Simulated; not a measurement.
CuCl (wurtzite, P6_3mc), DFT-PBE with PAW potentials. The conduction-band minimum lies at Γ, with 1 equivalent valley. Second derivatives d²E/dk² of the lowest band at one valley (eV·Å²), along Cartesian directions:

| direction | d²E/dk² |
|---|---|
| [100] | 32.91 |
| [010] | 32.91 |
| [001] | 37.02 |
| [110] | 32.91 |
| [101] | 34.97 |
| [011] | 34.97 |

Find the principal effective masses, the density-of-states mass and the conductivity mass.

Off-diagonal terms follow from H_xy = H[110] − (H_xx + H_yy)/2, and m*/mₑ = 7.620 eV·Å² over each eigenvalue: 0.21, 0.23, 0.23. One valley's DOS mass (m₁m₂m₃)^(1/3) = 0.22, conductivity mass 3/(Σ 1/mᵢ) = 0.22 mₑ.

What effective density of states Nc follows at 300 K for parabolic valleys?

Nc = 2.509e19 × 1 × (0.22)^(3/2) ≈ 2.6e18 cm⁻³.

The workflow started from an entry of the Crystallography Open Database (COD), which files this formula under 2 space groups. It is not the phase usual at ambient conditions (space group No. 216). The PBE relaxation kept the symmetry of its start; its stability against distortions is not shown here. The run is not spin-polarised.

Potentials: the later of the program's two PAW sets.

Edges and masses are those of Kohn–Sham bands, whose gap is no quasiparticle gap.
